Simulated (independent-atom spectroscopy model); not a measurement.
**NbAs₂: photoelectron survey**

Material: NbAs₂, density 7.461 g/cm³ (from a cell in the Crystallography Open Database). Simulated without chemical shifts from Dirac-Slater cross sections, dipole angular factors and TPP-2M paths; analyser transmission is flat. The TPP-2M gap parameter is set to 0, which shortens the paths if the solid is an insulator. Listed are full shells bound by more than 14 eV, with kinetic energy above 150 eV and area above 1 % of the strongest (a doublet is listed only if both partners pass the cuts on binding and kinetic energy, and then whole if its stronger partner passes 1 %); Auger lines and the 2s levels of N, O and F are left out, and shallow levels are bands in real solids.

Conditions: photon energy 1253.6 eV, 90° between source and analyser.

Peaks as binding energy (eV) (assignment, relative intensity): 30.8 (Nb 4p3/2, 14.9), 32.6 (Nb 4p1/2, 7.6), 41.7 (As 3d, 79.1), 56.4 (Nb 4s, 7.8), 141.2 (As 3p3/2, 100.0), 146.2 (As 3p1/2, 51.3), 202.3 (Nb 3d5/2, 91.2), 204.7 (As 3s, 47.2), 205.0 (Nb 3d3/2, 62.8), 360.6 (Nb 3p3/2, 84.2), 376.1 (Nb 3p1/2, 41.9), 466.6 (Nb 3s, 31.7).

Question: How do the shares of the listed intensity compare with the atomic fractions?

Answer: Nb: 55.2 % of the intensity, 33.3 % of the atoms; As: 44.8 % of the intensity, 66.7 % of the atoms. Subshell cross sections and mean free paths differ from peak to peak.
